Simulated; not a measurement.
Computed with DFT PBE, scalar-relativistic, plane waves, PAW. All cells share a 420 eV cutoff and Γ-centred k meshes spaced about 0.3 Å⁻¹ or finer (0.25 for metals, 2π included). Collinear spin where magnetic atoms keep a moment.

A search for RhBr₂F relaxed 20 candidates briefly (structure types from databases with the species swapped and random cells on Wyckoff sites, of up to 8 atoms) and refined the best few, then tested the leader with random kicks.

Energies over the elements count from the elements' standard structures at the same level (F₂ as a molecule), with no fitted energy shifts. The references include crystalline Br.

Q: What did the search find?

A: Space group P-1 (No. 2), triclinic, a = 3.674 Å, b = 7.397 Å, c = 7.987 Å, α = 105.4°, β = 90.0°, γ = 94.3°. Rh on its first site is surrounded by 2 F at 2.05 Å and 4 Br at 2.49 Å; Rh on its second site has 2 F at 2.05 Å and 4 Br at 2.49 Å; Br on its first site is surrounded by 2 Rh at 2.49 Å; Br on its second site is surrounded by 2 Rh at 2.49 Å; F has 2 Rh at 2.05 Å. It came from a random cell (Cmm2), after a further fall when its atoms were moved at random. Its energy over the elements is −0.734 eV/atom, and it has a gap of 0.23 eV on the mesh, with no moments. Its phonons weren't computed. With its atoms moved at random it came back.

```cif
data_structure
_symmetry_space_group_name_H-M 'P-1'
_symmetry_Int_Tables_number 2
_cell_length_a 3.6744
_cell_length_b 7.3970
_cell_length_c 7.9869
_cell_angle_alpha 105.425
_cell_angle_beta 90.002
_cell_angle_gamma 94.312
_cell_volume 208.63
loop_
_atom_site_label
_atom_site_type_symbol
_atom_site_symmetry_multiplicity
_atom_site_Wyckoff_symbol
_atom_site_fract_x
_atom_site_fract_y
_atom_site_fract_z
_atom_site_occupancy
Rh1 Rh 1 b 0.00000 0.00000 0.50000 1
Rh2 Rh 1 a 0.00000 0.00000 0.00000 1
Br1 Br 2 i 0.53566 0.23580 0.57885 1
Br2 Br 2 i 0.53567 0.23566 0.03726 1
F1 F 2 i 0.99069 0.93685 0.73447 1
```

It is the lowest that this search found, not a proven ground state; larger cells weren't tried, and a mixture of other phases may lie lower. Weakly bound directions are ill-defined at this level, which has no dispersion term. Kohn–Sham gaps at this level usually fall short of measured ones. The reference form of Br is held partly by dispersion forces, which this level lacks. Small gaps are read on the mesh alone, and bands can cross between its points. The runs of the search kept here took about 320 CPU minutes on Arm Neoverse V1, a shared host. Some types were kept out of the candidates beforehand, so the set may lack a known form.
